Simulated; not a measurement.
Relaxed SnS (rock salt):

```xyz
4
Lattice="0.0000 5.7438 5.7438 2.8719 0.0000 2.8719 2.8719 2.8719 0.0000" Properties=species:S:1:pos:R:3 pbc="T T T"
Sn     2.8719     2.8719     2.8719
Sn     2.8719     5.7438     5.7438
S      0.0000     0.0000     0.0000
S      2.8719     5.7438     2.8719
```

A phonon eigenvector at L = (0.5, 0.0, 0.0) is frozen into this cell: atom i moves by Q times the vector below, so Q is the largest atomic displacement, in Å. The cell is held. (q is in reciprocal vectors of the primitive cell; the cell shown is doubled to hold the pattern.)

```json
[
 {"atom": "Sn1", "x": "-0.577", "y": "0.577", "z": "0.577"},
 {"atom": "Sn2", "x": "0.577", "y": "-0.577", "z": "-0.577"}
]
```

Atoms not listed stay in place.

Calculation: PBEsol (plane waves to 420 eV, PAW, scalar-relativistic). k mesh 7×14×14 (Γ-centred), Fermi-Dirac smearing 0.05 eV. Energies are smeared free energies. As the smearing reaches across the gap at some points, energies and forces of such displacements shift with the k mesh and the smearing. SnS was relaxed with its symmetry unable to fall. The relaxation of SnS began in P3_121 and ended in this group. This is one of several known forms of SnS; the measured ambient cells at hand have space group No. 62. The zero of ΔE is the undisplaced structure. The last digit holds for this mesh only.

```csv
Q (Å),ΔE (meV/cell)
-0.2800,669.5
-0.2333,withheld
-0.1867,303.3
-0.1400,171.9
-0.0933,76.9
-0.0467,19.3
0.0000,0.0
0.0467,19.3
0.0933,76.9
0.1400,171.9
0.1867,303.3
0.2333,withheld
0.2800,669.5
```

Q: Fit an even polynomial form (powers 2, 4) to the given rows and predict ΔE at Q = 0.2333.

A: Least squares on the 11 given rows: ΔE = (8840)·Q² + (-3840)·Q⁴, in meV/cell with Q in Å; root-mean-square residual 0.14 meV/cell. At 0.2333 the fit gives 469.8 meV/cell; the calculation gives 469.7 meV/cell, so the interpolation is off by 0.1 (+0.0 %). The quadratic term alone would give 481.2 meV/cell.

(A displaced cell: forces are minus the slopes of the energy, force constants its curvatures, and phonons follow from these.)
